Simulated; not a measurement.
# AsPtS, a known structure type with other elements, at an estimated volume

```yaml
crystal:
  lattice:
    - [5.84461, 0.00000, 0.00000]
    - [0.00000, 5.84461, 0.00000]
    - [0.00000, 0.00000, 5.84461]
  atoms:
    - { symbol: S, position: [0.64500, 0.64500, 0.64500] }
    - { symbol: S, position: [0.85500, 0.35500, 0.14500] }
    - { symbol: S, position: [0.14500, 0.85500, 0.35500] }
    - { symbol: S, position: [0.35500, 0.14500, 0.85500] }
    - { symbol: As, position: [0.41000, 0.41000, 0.41000] }
    - { symbol: As, position: [0.09000, 0.59000, 0.91000] }
    - { symbol: As, position: [0.91000, 0.09000, 0.59000] }
    - { symbol: As, position: [0.59000, 0.91000, 0.09000] }
    - { symbol: Pt, position: [0.00000, 0.00000, 0.00000] }
    - { symbol: Pt, position: [0.50000, 0.00000, 0.50000] }
    - { symbol: Pt, position: [0.50000, 0.50000, 0.00000] }
    - { symbol: Pt, position: [0.00000, 0.50000, 0.50000] }
```

The numbers come from plane-wave PAW DFT: PBE, no spin polarisation, 420 eV, 5×5×5 Γ-centred k points, methfessel-paxton occupations (width 0.0576 eV). Nothing was relaxed.

**Question.** Metal or insulator?

**Answer.** It is a metal, with about 5.9 states/eV a cell as the mean within 0.25 eV of the Fermi level, mostly Pt d (33 %), S p (28 %) and As p (20 %).

**Question.** How is the charge shared?

**Answer.** Bader charges in e: As +0.47, Pt -0.09, S -0.38. In the mean As gives up most and S takes most.

**Question.** What does the stress say?

**Answer.** The pressure is 13.2 GPa (compression positive), so with the atoms held at these fractions the cell would first expand; the forces are large, so a full relaxation may end otherwise.

**Question.** What is the formation energy?

**Answer.** -0.19 eV an atom against the elements' usual phases (free molecules for gases, crystals otherwise, with no correction for O₂ or N₂), so it is bound against them; other compounds may still compete. Relaxing would lower it.

**Question.** Where is the largest force?

**Answer.** The largest is on S1 (and as large on other atoms): 1.33 eV/Å, components (-0.77, -0.77, -0.77). It makes 0° with the line to a nearest neighbour, As5 at 2.38 Å, pointing towards it.

Origin: a known structure type with other elements, at an estimated volume, so it need not be a known compound. Caveats: many states at the Fermi level without spin polarisation, so a magnetic state may lie lower.

The run behind this (12 atoms in its input) took 3 min of wall time on one thread (processor not recorded). The program was a development build.
